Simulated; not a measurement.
IrO2:
```yaml
crystal:
  lattice:
    - [4.48685, 0.00000, 0.00000]
    - [0.00000, 4.48685, 0.00000]
    - [0.00000, 0.00000, 3.16239]
  atoms:
    - { symbol: Ir, position: [0.50000, 0.50000, 0.50000] }
    - { symbol: Ir, position: [0.00000, 0.00000, 0.00000] }
    - { symbol: O, position: [0.69128, 0.69128, 0.00000] }
    - { symbol: O, position: [0.30872, 0.30872, 0.00000] }
    - { symbol: O, position: [0.80872, 0.19128, 0.50000] }
    - { symbol: O, position: [0.19128, 0.80872, 0.50000] }
```

Relaxed with r²SCAN. Special points in fractions of this cell's reciprocal vectors: Γ (0.000, 0.000, 0.000); X (0.000, 0.500, 0.000); M (0.500, 0.500, 0.000); Z (0.000, 0.000, 0.500); R (0.000, 0.500, 0.500); A (0.500, 0.500, 0.500).

Question: List the band energies nearest the Fermi level at these points for r²SCAN with spin–orbit coupling in a plane-wave PAW code.

Answer: In eV from the Fermi level; about four levels below and three above (degenerate sets whole), none deeper than 8.9 eV; points with the same levels are listed once.

```csv
k,below,above
Γ,-2.36 -2.36 -1.94 -1.94,1.18 1.18 1.28 1.28
X,-0.27 -0.27 -0.27 -0.27,3.90 3.90 3.90 3.90
M,-2.28 -2.28 -2.28 -2.28,0.17 0.17 0.17 0.17
Z,-0.85 -0.85 -0.85 -0.85,0.25 0.25 0.25 0.25
R,-2.19 -2.19 -1.86 -1.86,0.32 0.32 0.69 0.69
A,-0.48 -0.48 -0.48 -0.48,2.67 2.67 2.67 2.67
```

Space group P4_2/mnm (rutile). Symmetry was held in the r²SCAN relaxation. No spin polarisation was allowed.

Potentials: the earlier of the program's two PAW sets. The files were generated under PBE; for other functionals the program regenerates the frozen cores, and for LDA and PBEsol the local potential too.
